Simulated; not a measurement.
ZnCu: from a starting cell to a relaxed one

The start is a database structure of ZnCu (Materials Project). The structure is fully relaxed (lattice and positions, P = 0) with PBEsol (plane waves to 420 eV, PAW, scalar-relativistic). The first steps use a coarse 11×11×11 k-mesh.

The start:
```yaml
crystal:
  lattice:
    - [2.92055, 0.00000, 0.00000]
    - [0.00000, 2.92055, 0.00000]
    - [0.00000, 0.00000, 2.92055]
  atoms:
    - { symbol: Zn, position: [0.50000, 0.50000, 0.50000] }
    - { symbol: Cu, position: [0.00000, 0.00000, 0.00000] }
```

Task: How does the volume per atom move from start to end?

Result: -1.3 %, from 12.46 to 12.30 Å³/atom.

Task: How do the shortest distances between atoms change?

Result: The closest pairs of elements (up to four, under 3.6 Å), start → end: Cu–Zn 2.53 → 2.52 Å; Zn–Zn 2.92 → 2.91 Å; Cu–Cu 2.92 → 2.91 Å.

The space group stays Pm-3m (No. 221) (the run could not lower it); the end is CsCl type, with 2 atoms in the primitive cell. Final values are on a 16×16×16 k-mesh of the relaxed cell. No spin polarisation in the result.

The run could not lose the symmetry of its start; a randomly shaken copy of 2 atoms returns to this structure.

All atoms sit on sites fixed by symmetry, so only the cell could relax.
